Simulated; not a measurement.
## Stress against strain in Ge

```
CELL_PARAMETERS angstrom
0.00000 2.82877 2.82877
2.82877 0.00000 2.82877
2.82877 2.82877 0.00000
ATOMIC_POSITIONS crystal
Ge 0.50000 0.50000 0.50000
Ge 0.75000 0.75000 0.75000
```

Atoms are numbered in the order listed.

Structure: COD 9011050, as refined from experiment and not relaxed.

All numbers below come from an electronic-structure code, DFT, LDA, all-electron LAPW, scalar-relativistic.

The runs use a Γ-centred 10×10×10 k mesh, Fermi–Dirac smearing of 0.05 eV, basis error target 0.25 meV/atom, no spin polarisation.

The strain is applied along the Cartesian axes of the cell as listed (the other components stay zero). Fractional coordinates are held (clamped ions).

σ is the change of stress from the unstrained cell, whose pressure is -1.26 GPa (positive in compression); in σ tension is positive, so slopes are stress–strain coefficients at that pressure. In a metal the k mesh adds noise.

Only quantities that a quadratic follows smoothly over the whole series are listed; rougher ones are left out.

```tsv
εxx = εyy	σzz (GPa)	σxx (GPa)
-0.0300	-2.93	-5.42
-0.0200	-1.82	-3.41
0.0000	0.00	0.00
0.0100	0.78	1.47
0.0200	1.46	2.78
0.0300	2.07	3.94
```

Fit the series and read off the stiffness at zero strain.

Least-squares fits y = p0 + p1 x + p2 x² to the rows give σzz (GPa): p1 = 82.9, p2 = -480; σxx (GPa): p1 = 156, p2 = -820. So 2 C12 = 83 GPa and C11 + C12 = 156 GPa.

One run, at εxx = εyy = -0.0100, is withheld. Predict its row.

The fits give -0.87, -1.63; the run gave -0.86, -1.62.

Time and hardware: 7 timed runs behind this (inputs of 2 atoms) took 38 to 56 s of wall time each (median 48 s), on one thread of Arm Neoverse V1 or Arm Neoverse V2. Launch command: `dft run input.yaml --threads 1 --pin off --max-ram 3072MiB --backend cpu --events-out ev --progress --plain --runs-dir out`. The hosts were shared, and the program was a development build.
